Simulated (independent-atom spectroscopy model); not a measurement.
# X-ray reflectivity of In / InP

Model calculation of the specular X-ray reflectivity by Parratt recursion with Névot-Croce roughness and Henke factors; no beam divergence or background; θ is the grazing angle of incidence, not 2θ. Photon energy 6930.3 eV; layers from the top.

```csv
layer,density (g/cm³),thickness (nm),roughness of its top (nm)
In,6.67,12.5,0.22
InP,4.81,substrate,0.79
```

```
θ (°)  log₁₀ R
  0.1    -0.03
 0.15    -0.05
  0.2    -0.06
 0.25    -0.09
  0.3    -0.13
 0.35    -0.22
  0.4    -0.42
 0.45    -0.72
  0.5    -1.14
 0.55    -1.60
  0.6    -1.83
 0.65    -1.85
  0.7    -1.89
 0.75    -2.01
  0.8    -2.21
 0.85    -2.46
  0.9    -2.68
 0.95    -2.76
    1    -2.75
 1.05    -2.75
  1.1    -2.80
 1.15    -2.92
  1.2    -3.08
 1.25    -3.25
  1.3    -3.36
 1.35    -3.38
  1.4    -3.38
 1.45    -3.39
  1.5    -3.44
 1.55    -3.54
  1.6    -3.65
 1.65    -3.76
  1.7    -3.83
 1.75    -3.86
  1.8    -3.87
 1.85    -3.90
  1.9    -3.94
 1.95    -4.01
    2    -4.09
 2.05    -4.17
  2.1    -4.22
 2.15    -4.26
  2.2    -4.28
 2.25    -4.31
  2.3    -4.36
 2.35    -4.41
  2.4    -4.47
 2.45    -4.53
  2.5    -4.57
 2.55    -4.61
  2.6    -4.64
 2.65    -4.68
  2.7    -4.71
 2.75    -4.76
  2.8    -4.81
 2.85    -4.85
  2.9    -4.89
 2.95    -4.93
    3    -4.96
 3.05    -5.00
```

The reflectivity stays below one half from 0.4° on. Away from its ends the grid shows no minima deeper than 0.02 in log₁₀ R, and log₁₀ R is -5.0 at 3.05°.
